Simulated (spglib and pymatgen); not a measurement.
# Y(NiP)₂ structure problem

```cif
data_Ni2P2Y
_chemical_formula_sum 'Y1 Ni2 P2'
_space_group_name_H-M_alt 'P 1'
_space_group_IT_number 1
_cell_length_a 5.40489
_cell_length_b 5.40489
_cell_length_c 5.40489
_cell_angle_alpha 138.171
_cell_angle_beta 138.171
_cell_angle_gamma 60.640
loop_
_space_group_symop_operation_xyz
  'x, y, z'
loop_
_atom_site_label
_atom_site_type_symbol
_atom_site_fract_x
_atom_site_fract_y
_atom_site_fract_z
_atom_site_occupancy
Y1 Y 0.00000 0.00000 0.00000 1
Ni1 Ni 0.25000 0.75000 0.50000 1
Ni2 Ni 0.75000 0.25000 0.50000 1
P1 P 0.37619 0.37619 0.00000 1
P2 P 0.62381 0.62381 0.00000 1
```

Problem. What is the symmetry of this crystal? Give space group, standard cell and sites.

Solution. Tetragonal, point group 4/mmm, Pearson symbol tI10; the primitive cell holds 5 atoms. Sites, in one of the equivalent choices of origin:

Space group I4/mmm (No. 139); a = b = 3.859 Å, c = 9.331 Å, α = β = γ = 90.00°

```tsv
atom	site	symmetry	x	y	z
Y	2a	4/mmm	0.0000	0.0000	0.0000
Ni	4d	-4m2	0.0000	0.5000	0.2500
P	4e	4mm	0.0000	0.0000	0.3762
```

The structure is the DFT-relaxed one (GGA, GGA+U or r2SCAN) of Materials Project entry mp-568940. Analysis: spglib and pymatgen, 0.01 Å.
